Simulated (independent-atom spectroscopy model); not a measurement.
# X-ray reflectivity of MgF₂ / SiC / Si

Simulated: specular X-ray reflectivity by Parratt recursion with Névot-Croce roughness and Henke factors; no beam divergence or background; θ is the grazing angle of incidence, not 2θ. Photon energy 10000 eV; layers from the top.

```tsv
layer	density (g/cm³)	thickness (nm)	roughness of its top (nm)
MgF₂	2.96	11.4	0.59
SiC	2.93	9.44	0.49
Si	2.33	substrate	0.19
```

| θ (°) | log₁₀ R |
| --- | --- |
| 0.09 | 0.00 |
| 0.13 | 0.00 |
| 0.17 | -0.01 |
| 0.21 | -0.38 |
| 0.25 | -1.50 |
| 0.29 | -1.64 |
| 0.33 | -1.75 |
| 0.37 | -2.26 |
| 0.41 | -2.58 |
| 0.45 | -2.49 |
| 0.49 | -2.68 |
| 0.53 | -3.17 |
| 0.57 | -3.27 |
| 0.61 | -3.10 |
| 0.65 | -3.24 |
| 0.69 | -3.69 |
| 0.73 | -3.85 |
| 0.77 | -3.66 |
| 0.81 | -3.76 |
| 0.85 | -4.21 |
| 0.89 | -4.39 |
| 0.93 | -4.10 |
| 0.97 | -4.13 |
| 1.01 | -4.53 |
| 1.05 | -4.96 |
| 1.09 | -4.61 |
| 1.13 | -4.55 |
| 1.17 | -4.91 |
| 1.21 | -5.48 |
| 1.25 | -5.03 |
| 1.29 | -4.88 |
| 1.33 | -5.15 |
| 1.37 | -6.00 |
| 1.41 | -5.62 |
| 1.45 | -5.28 |
| 1.49 | -5.46 |
| 1.53 | -6.29 |
| 1.57 | -6.14 |
| 1.61 | -5.63 |
| 1.65 | -5.70 |
| 1.69 | -6.38 |
| 1.73 | -7.01 |
| 1.77 | -6.05 |
| 1.81 | -5.99 |
| 1.85 | -6.48 |
| 1.89 | -8.08 |
| 1.93 | -6.46 |
| 1.97 | -6.27 |
| 2.01 | -6.58 |
| 2.05 | -7.55 |
| 2.09 | -6.84 |
| 2.13 | -6.55 |
| 2.17 | -6.73 |
| 2.21 | -7.37 |
| 2.25 | -7.23 |
| 2.29 | -6.85 |
| 2.33 | -6.91 |
| 2.37 | -7.29 |
| 2.41 | -7.39 |
| 2.45 | -7.10 |

The reflectivity stays below one half from 0.21° on. Away from its ends the grid shows 13 minima deeper than 0.02 in log₁₀ R, and log₁₀ R is -7.1 at 2.45°.
